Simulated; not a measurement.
BaNbHO$_{2}$:
```
CELL_PARAMETERS angstrom
      4.13808     0.00000     0.00000
      0.00000     4.13808     0.00000
      0.00000     0.00000     3.95930
ATOMIC_POSITIONS crystal
  Ba 0.50000 0.50000 0.50000
  Nb 0.00000 0.00000 0.00000
  O  0.50000 0.00000 0.00000
  O  0.00000 0.50000 0.00000
  H  0.00000 0.00000 0.50000
```

Relaxed with r²SCAN.

### Question
Give the Bader charges and basin volumes of the independent atoms, r²SCAN (plane waves, PAW).

### Answer


| atom | Bader charge (e) | Bader volume (Å³) |
|---|---|---|
| Ba1 | +1.45 | 22.1 |
| Nb2 | +1.91 | 12.6 |
| O3 | -1.36 | 12.7 |
| H5 | -0.64 | 7.7 |

Space group P4/mmm. The start of the workflow was typed in or built on a structure type; neither database checked (COD, Materials Project) lists it. Its standing as an ambient phase is unchecked. Symmetry was held in the r²SCAN relaxation; whether a distortion lowers the energy is not shown. The workflow began spin-polarised and lost its moments. The cell computed holds one magnetic atom, so no antiferromagnetic order was within reach. Spin–orbit coupling is left out wherever it is not named.

Potentials: the earlier of the program's two PAW sets. The files were generated under PBE; for other functionals the program regenerates the frozen cores, and for LDA and PBEsol the local potential too.
